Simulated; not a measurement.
B:
```yaml
crystal:
  lattice:
    - [2.43818, 1.40768, 4.16647]
    - [-2.43818, 1.40768, 4.16647]
    - [0.00000, -2.81537, 4.16647]
  atoms:
    - { symbol: B, position: [0.01062, 0.65383, 0.01062] }
    - { symbol: B, position: [0.98938, 0.34617, 0.98938] }
    - { symbol: B, position: [0.01062, 0.01062, 0.65383] }
    - { symbol: B, position: [0.98938, 0.98938, 0.34617] }
    - { symbol: B, position: [0.65383, 0.01062, 0.01062] }
    - { symbol: B, position: [0.34617, 0.98938, 0.98938] }
    - { symbol: B, position: [0.22159, 0.62980, 0.22159] }
    - { symbol: B, position: [0.77841, 0.37020, 0.77841] }
    - { symbol: B, position: [0.22159, 0.22159, 0.62980] }
    - { symbol: B, position: [0.77841, 0.77841, 0.37020] }
    - { symbol: B, position: [0.62980, 0.22159, 0.22159] }
    - { symbol: B, position: [0.37020, 0.77841, 0.77841] }
```

Relaxed with PBEsol. Special points in fractions of this cell's reciprocal vectors: Γ (0.000, 0.000, 0.000); T (0.500, 0.500, 0.500); H2 (0.757, 0.243, 0.500); H0 (0.500, -0.243, 0.243); L (0.500, 0.000, 0.000); S0 (0.371, -0.371, 0.000); S2 (0.629, 0.000, 0.371); F (0.500, 0.000, 0.500).

**Question.** List the band energies nearest the valence-band maximum at these points for plane-wave PAW PBEsol.

**Answer.** In eV from the valence-band maximum; about four levels below and three above (degenerate sets whole), none deeper than 8.9 eV; points with the same levels are listed once.

```tsv
k	below	above
Γ	-1.48 -0.86 -0.86 -0.36	1.34 4.54 4.54
T	-3.10 -1.96 -1.96 0.00	2.51 2.73 2.73
H2	-2.52 -2.33 -1.95 -1.80	1.63 2.60 3.03
L	-2.80 -1.97 -1.76 -0.60	1.87 3.19 3.55
S0	-2.81 -2.40 -2.07 -1.73	1.77 2.12 3.08
F	-3.05 -2.64 -2.17 -1.95	1.39 2.58 2.79
```

Space group R-3m (α-B12). Symmetry was held in the PBEsol relaxation.

Potentials: the later of the program's two PAW sets.
